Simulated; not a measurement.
CdS (rock salt, Fm-3m), DFT-PBE with PAW potentials. The conduction-band minimum lies at X, with 3 equivalent valleys. Second derivatives d²E/dk² of the lowest band at one valley (eV·Å²), along Cartesian directions:

```tsv
direction	d²E/dk²
[100]	19.45
[010]	44.50
[001]	44.50
[110]	31.98
[101]	31.98
[011]	44.47
```

Problem. Find the principal effective masses, the density-of-states mass and the conductivity mass.

Solution. Off-diagonal terms follow from H_xy = H[110] − (H_xx + H_yy)/2, and m*/mₑ = 7.620 eV·Å² over each eigenvalue: 0.17, 0.17, 0.39. One valley's DOS mass (m₁m₂m₃)^(1/3) = 0.23, conductivity mass 3/(Σ 1/mᵢ) = 0.21 mₑ.

Problem. What effective density of states Nc follows at 300 K for parabolic valleys?

Solution. Nc = 2.509e19 × 3 × (0.23)^(3/2) ≈ 8.3e18 cm⁻³.

This is a known high-pressure phase of the composition, computed here at zero pressure and temperature. The cell was relaxed with PBE under the symmetry of its start; whether a distortion lowers the energy is not shown. Spin–orbit coupling is left out wherever it is not named.

Potentials: the later of the program's two PAW sets.

Edges and masses are those of Kohn–Sham bands, whose gap is no quasiparticle gap.
